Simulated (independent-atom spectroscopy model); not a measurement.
## Electron backscattering and penetration of NdNiRu

Material: NdNiRu, density 9.778 g/cm³ (from a DFT-relaxed cell). Monte Carlo simulation with 6000 electron tracks, free-atom Dirac elastic cross sections and the Joy-Luo stopping power; no straggling, secondaries or channelling.

Beam tilt 0° from the normal.

```
beam (keV)  backscatter coefficient  mean exit energy / beam energy  depth holding 99 % of tracks (nm)  median deposition depth (nm)  radius holding 90 % of exits (nm)
         3                     0.39                            0.72                                 53                            15                                 26
         7                     0.39                            0.72                                180                            54                                 98
        50                     0.39                            0.73                               4200                          1300                               2300
```

Run: 1.6 s of CPU time on 1 thread of Intel(R) Xeon(R) Processor @ 2.60GHz (shared host), peak memory 0.87 GiB.
